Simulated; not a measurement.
**Question.** Eu (bcc (W type), Im-3m) is relaxed with r²SCAN (plane waves, PAW). What lattice parameters of the conventional cell result?

**Answer.** a = 4.446 Å.

Its a lies over 2 % below tabulated measurements. Another valence state is not the likely cause: the moment of 7.86 μB per atom fits a half-filled 4f shell (divalent europium, as in the real metal) plus polarised conduction electrons.

The cell was relaxed with r²SCAN under the symmetry of its start. Magnetic state: ferromagnetic, chosen from 3 collinear starts compared on coarse meshes (ties went to the first, and starts can fall back to one state), not a proven ground state. Textbook magnetic order: helical. Caveat: open 4f shells can settle in a state that is not the lowest. Other orbital occupations within this spin state were not tried. No Hubbard U is applied. Spin–orbit coupling is left out wherever it is not named.

Potentials: the later of the program's two PAW sets.
